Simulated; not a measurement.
HgI₂ (space group P4_2/nmc)

```
HgI2
1.0
    4.41365     0.00000     0.00000
    0.00000     4.41365     0.00000
    0.00000     0.00000    12.34450
Hg I
2 4
Cartesian
  0.00000   0.00000   6.17225
  2.20683   2.20683   0.00000
  2.20683   0.00000   1.78009
  2.20683   0.00000   7.95234
  0.00000   2.20683   4.39217
  0.00000   2.20683  10.56442
```

In this cell atom 4 (I, nearest neighbour Hg at 2.835 Å; its periodic images, 4.4 Å or more away, move with it) is moved by s along Cartesian z, unit vector (0.000, 0.000, 1.000); all other atoms and the cell stay fixed.

Calculation: PBE-D3(BJ) (plane waves to 420 eV, PAW, scalar-relativistic). k mesh 6×6×3 (Γ-centred), Fermi-Dirac smearing 0.05 eV. Energies are smeared free energies. HgI2 was relaxed with its symmetry unable to fall. Spin-orbit coupling is left out, though Hg and I are heavy. ΔE is measured from the undisplaced structure.

```json
[
 {"s (Å)": "-0.280", "ΔE (meV/cell)": "181.6"},
 {"s (Å)": "-0.224", "ΔE (meV/cell)": "withheld"},
 {"s (Å)": "-0.168", "ΔE (meV/cell)": "62.6"},
 {"s (Å)": "-0.112", "ΔE (meV/cell)": "27.2"},
 {"s (Å)": "-0.056", "ΔE (meV/cell)": "6.6"},
 {"s (Å)": "0.000", "ΔE (meV/cell)": "0.0"},
 {"s (Å)": "0.056", "ΔE (meV/cell)": "6.6"},
 {"s (Å)": "0.112", "ΔE (meV/cell)": "25.4"},
 {"s (Å)": "0.168", "ΔE (meV/cell)": "55.7"},
 {"s (Å)": "0.224", "ΔE (meV/cell)": "96.5"},
 {"s (Å)": "0.280", "ΔE (meV/cell)": "147.0"}
]
```

**Question.** Fit a polynomial form (powers 2, 3, 4) to the given rows and predict ΔE at s = -0.224.

**Answer.** Least squares on the 10 given rows: ΔE = (2098)·s² + (-783.6)·s³ + (-30.19)·s⁴, in meV/cell with s in Å; root-mean-square residual 0.17 meV/cell. At -0.224 the fit gives 114.0 meV/cell; the calculation gives 113.8 meV/cell, so the interpolation is off by 0.2 (+0.2 %). The quadratic term alone would give 105.3 meV/cell.

(For displaced atoms, the force is minus the slope of the energy, and its curvature is a force constant, which sets phonon frequencies.)
